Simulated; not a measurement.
HgTe:
```cif
data_Hg3Te3
_chemical_formula_sum 'Hg3 Te3'
_space_group_name_H-M_alt 'P3221'
_space_group_IT_number 154
_space_group_name_Hall 'P 32 2"'
_cell_length_a 4.74021
_cell_length_b 4.74021
_cell_length_c 10.40288
_cell_angle_alpha 90.000
_cell_angle_beta 90.000
_cell_angle_gamma 120.000
loop_
_atom_site_label
_atom_site_type_symbol
_atom_site_symmetry_multiplicity
_atom_site_Wyckoff_symbol
_atom_site_fract_x
_atom_site_fract_y
_atom_site_fract_z
_atom_site_occupancy
Hg1 Hg 3 a 0.68470 0.68470 0.00000 1
Te1 Te 3 b 0.51165 0.51165 0.50000 1
```

Relaxed with PBE.

Tabulate the valence density and the electron localisation function along the shortest Hg–Te contact (2.74 Å), PBE in a plane-wave PAW code.



```tsv
distance from Hg (Å)	density (e/Å³)	ELF
0.27	13.77	0.67
0.41	10.36	0.59
0.55	6.95	0.52
0.68	4.09	0.46
0.82	2.06	0.38
0.96	0.99	0.31
1.10	0.61	0.28
1.23	0.47	0.35
1.37	0.43	0.49
1.51	0.47	0.58
1.64	0.56	0.55
1.78	0.69	0.48
1.92	1.08	0.42
2.05	2.38	0.31
2.19	5.15	0.15
2.33	9.08	0.04
2.46	13.22	0.01
```

The density is the valence pseudo-density with augmentation charge, so density and ELF within about 1 Å of a nucleus are not all-electron values.

Space group P3_221. The first step of the workflow began from a Materials Project structure, measured or hypothetical; the Crystallography Open Database copy checked does not list it. It is not the phase usual at ambient conditions (space group No. 216). The cell was relaxed with PBE under the symmetry of its start; of distortions, only those at the zone centre were tested. Scalar-relativistic: spin–orbit coupling is off unless named, which matters more the heavier the elements.

Potentials: the later of the program's two PAW sets.
